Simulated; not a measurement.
The relaxed structure here is a generated cell of KCuF3: the first start was made by placing the elements on the sites of a structure type, and the end was not matched to a known phase here, so it may be hypothetical.

The end point of a relaxation of KCuF3. These are r2SCAN (plane waves to 500 eV, PAW, scalar-relativistic) values and carry that method's errors.

```cif
data_CuF3K
_chemical_formula_sum 'K1 Cu1 F3'
_space_group_name_H-M_alt 'P 1'
_space_group_IT_number 1
_cell_length_a 4.00859
_cell_length_b 4.00859
_cell_length_c 4.00859
_cell_angle_alpha 90.000
_cell_angle_beta 90.000
_cell_angle_gamma 90.000
loop_
_space_group_symop_operation_xyz
  'x, y, z'
loop_
_atom_site_label
_atom_site_type_symbol
_atom_site_fract_x
_atom_site_fract_y
_atom_site_fract_z
_atom_site_occupancy
K1 K 0.50000 0.50000 0.50000 1
Cu1 Cu 0.00000 0.00000 0.00000 1
F1 F 0.00000 0.50000 0.00000 1
F2 F 0.00000 0.00000 0.50000 1
F3 F 0.50000 0.00000 0.00000 1
```

Q: Find the space group and the Wyckoff positions (tolerance 0.01 Å).

A: Space group Pm-3m (No. 221); a = b = c = 4.009 Å, α = β = γ = 90.00°

| atom | site | symmetry | x | y | z |
|---|---|---|---|---|---|
| K | 1b | m-3m | 0.5000 | 0.5000 | 0.5000 |
| Cu | 1a | m-3m | 0.0000 | 0.0000 | 0.0000 |
| F | 3d | 4/mm.m | 0.0000 | 0.0000 | 0.5000 |

This is the cubic perovskite type.

Q: Give the shortest distances between elements (the closest pairs, up to four, under 3.6 Å).

A: Cu–F 2.00 Å; F–K 2.83 Å; F–F 2.83 Å; Cu–K 3.47 Å.

- Volume per atom: 12.88 Å³
- Band gap: no gap: a half-metal at this level (one spin channel is gapped at the Fermi level)
- Density of states at the Fermi level: about 0.20 states/eV/atom (0.05 eV Fermi–Dirac broadening, 9×9×9 k-mesh)
- Magnetic moment: net 0.20 μB/atom, ferromagnetic

Spin state reached: ferromagnetic (net 0.20 μB/atom); other spin orders were not run from this start. No Hubbard U is applied. A magnetic insulating state can be missed without it.

The run could not lose the symmetry of its start, so the end can be a saddle point.
